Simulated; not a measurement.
Monolayer Ru (flat triangular-type, P6/mmm in the vacuum cell, 1 atoms) is relaxed with DFT-PBE with PAW potentials. What in-plane lattice constant results?

a = 2.540 Å.

Electronic character: metallic. Work function: 5.58 eV. Magnetic order: ferromagnetic. Net moment: 0.96 μB per atom.

The layer was typed in or built on a layer type; whether it exists free-standing was not checked. It is flat by the symmetry kept. The cell was relaxed with PBE under the symmetry of its start; whether a distortion lowers the energy is not shown. Spin order of the final state: ferromagnetic, chosen from 2 collinear starts compared on coarse meshes (ties went to the first, and starts can fall back to one state), not a proven ground state.

Potentials: the later of the program's two PAW sets.
